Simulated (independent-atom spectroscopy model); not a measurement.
X-ray reflectivity of LiF / Ru / ZrO₂ / SiO₂

Calculated: specular X-ray reflectivity by Parratt recursion with Névot-Croce roughness and Henke factors; no beam divergence or background; θ is the grazing angle of incidence, not 2θ. Photon energy 6930.3 eV; layers from the top.

```tsv
layer	density (g/cm³)	thickness (nm)	roughness of its top (nm)
LiF	2.47	4.58	0.37
Ru	11.61	52.5	0.25
ZrO₂	5.4	15.6	0.8
SiO₂	2.2	substrate	0.54
```

| θ (°) | log₁₀ R |
| --- | --- |
| 0.07 | 0.00 |
| 0.09 | -0.01 |
| 0.11 | -0.01 |
| 0.13 | -0.01 |
| 0.15 | -0.01 |
| 0.17 | -0.01 |
| 0.19 | -0.02 |
| 0.21 | -0.02 |
| 0.23 | -0.02 |
| 0.25 | -0.02 |
| 0.27 | -0.03 |
| 0.29 | -0.03 |
| 0.31 | -0.04 |
| 0.33 | -0.04 |
| 0.35 | -0.05 |
| 0.37 | -0.06 |
| 0.39 | -0.07 |
| 0.41 | -0.08 |
| 0.43 | -0.10 |
| 0.45 | -0.12 |
| 0.47 | -0.15 |
| 0.49 | -0.19 |
| 0.51 | -0.26 |
| 0.53 | -0.39 |
| 0.55 | -0.59 |
| 0.57 | -0.81 |
| 0.59 | -0.98 |
| 0.61 | -1.17 |
| 0.63 | -1.26 |
| 0.65 | -1.40 |
| 0.67 | -1.58 |
| 0.69 | -1.52 |
| 0.71 | -1.65 |
| 0.73 | -1.91 |
| 0.75 | -1.72 |
| 0.77 | -1.77 |
| 0.79 | -2.08 |
| 0.81 | -1.96 |
| 0.83 | -1.87 |
| 0.85 | -2.05 |
| 0.87 | -2.16 |
| 0.89 | -2.08 |
| 0.91 | -2.05 |
| 0.93 | -2.11 |
| 0.95 | -2.28 |
| 0.97 | -2.27 |
| 0.99 | -2.09 |
| 1.01 | -2.19 |
| 1.03 | -2.50 |
| 1.05 | -2.33 |
| 1.07 | -2.18 |
| 1.09 | -2.36 |
| 1.11 | -2.60 |
| 1.13 | -2.43 |
| 1.15 | -2.37 |
| 1.17 | -2.51 |
| 1.19 | -2.61 |
| 1.21 | -2.63 |
| 1.23 | -2.62 |
| 1.25 | -2.58 |

The reflectivity stays below one half from 0.53° on. Away from its ends the grid shows 8 minima deeper than 0.02 in log₁₀ R, and log₁₀ R is -2.6 at 1.25°. Above the critical angle this step would barely resolve the fastest fringes.
